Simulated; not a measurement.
Relaxed Si (space group Cmcm):

```xyz
12
Lattice="1.9004 -5.3198 0.0000 1.9004 5.3198 0.0000 0.0000 0.0000 12.5700" Properties=species:S:1:pos:R:3 pbc="T T T"
Si     1.9004    -2.7349     5.5936
Si     1.9004     2.7349     6.9764
Si     1.9004     2.7349    11.8786
Si     1.9004    -2.7349     0.6914
Si     1.9004     0.7582     8.2613
Si     1.9004    -0.7582     4.3087
Si     1.9004    -0.7582     1.9763
Si     1.9004     0.7582    10.5937
Si     1.9004    -5.0126     5.1445
Si     1.9004     5.0126     7.4255
Si     1.9004     5.0126    11.4295
Si     1.9004    -5.0126     1.1405
```

The atoms are displaced by Q × the pattern below (from a DFPT mode at Γ, largest move 1; Q in Å), at fixed cell.

```
atom      x       y       z
----  -----  ------  ------
Si1   0.000  -0.762   0.060
Si2   0.000   0.762  -0.060
Si3   0.000   0.762   0.060
Si4   0.000  -0.762  -0.060
Si5   0.000   1.000   0.017
Si6   0.000  -1.000  -0.017
Si7   0.000  -1.000   0.017
Si8   0.000   1.000  -0.017
Si9   0.000  -0.774  -0.179
Si10  0.000   0.774   0.179
Si11  0.000   0.774  -0.179
Si12  0.000  -0.774   0.179
```

Method: LDA (plane waves to 420 eV, PAW, scalar-relativistic). k mesh 8×8×2 (Γ-centred), Fermi-Dirac smearing 0.05 eV. Energies are smeared free energies. Si was relaxed with its symmetry unable to fall. This structure of Si comes from the Materials Project and wasn't matched to a measured cell, so whether it has been observed is unchecked; the measured ambient cells at hand have space group No. 227. ΔE is measured from the undisplaced structure.

```json
[
 {"Q (Å)": "-0.100", "ΔE (meV/cell)": "107.7"},
 {"Q (Å)": "-0.067", "ΔE (meV/cell)": "48.0"},
 {"Q (Å)": "-0.033", "ΔE (meV/cell)": "12.1"},
 {"Q (Å)": "0.000", "ΔE (meV/cell)": "0.0"},
 {"Q (Å)": "0.033", "ΔE (meV/cell)": "12.1"},
 {"Q (Å)": "0.067", "ΔE (meV/cell)": "48.6"},
 {"Q (Å)": "0.100", "ΔE (meV/cell)": "109.8"}
]
```

Question: Which DFPT wavenumber at Γ belongs to this mode?
A) 534 cm⁻¹
B) 154 cm⁻¹
C) 368 cm⁻¹
D) 484 cm⁻¹

Answer: B, 154 cm⁻¹. The curvature of the scan gives 154 cm⁻¹

(A displaced cell: forces are minus the slopes of the energy, force constants its curvatures, and phonons follow from these.)
